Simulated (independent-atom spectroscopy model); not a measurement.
**YbP₂Ru₂: neutron scattering length density**

Material: YbP₂Ru₂, density 9.126 g/cm³ (from a DFT-relaxed cell). Computed from tabulated neutron scattering lengths and cross sections; absorption goes as the wavelength, and magnetic scattering is left out.

Wavelength 2.5 Å.

```
Scattering length density                                : 4.62 × 10⁻⁶ Å⁻²
Critical q                                               : 0.0152 Å⁻¹
Absorption coefficient                                   : 0.704 cm⁻¹
Incoherent coefficient                                   : 0.0605 cm⁻¹
N × coherent cross section (no crystal structure)        : 0.483 cm⁻¹
1/e length, absorption and incoherent                    : 13.1 mm
X-ray scattering length density at Cu Kα (rₑNΣf₁, Henke) : 64.3 × 10⁻⁶ Å⁻²
```
